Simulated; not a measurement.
Task: C in space group P6_3/mmc (No. 194; C on 6h) is relaxed with the unnamed program at the PBEsol level (PAW). What lattice parameters of the conventional cell result?

Result: a = 4.436 Å, c = 2.519 Å.

Task: Give the free coordinates with the occupied sites.

Result: In one choice of origin and axes:

| atom | site | symmetry | x | y | z |
|---|---|---|---|---|---|
| C | 6h | mm2 | 0.1041 | 0.5520 | 0.2500 |

Task: Is it a metal or does it have a gap at this level?

Result: A gap of 2.24 eV, direct.

The start of the workflow was typed in or built on a structure type. Its sites differ from those of the usual phase in this space group: another stacking or structure type. The cell was relaxed with PBEsol under the symmetry of its start; phonons on a q-mesh show no instability.

Potentials: the earlier of the program's two PAW sets. The files were generated under PBE; for other functionals the program regenerates the frozen cores, and for LDA and PBEsol the local potential too.
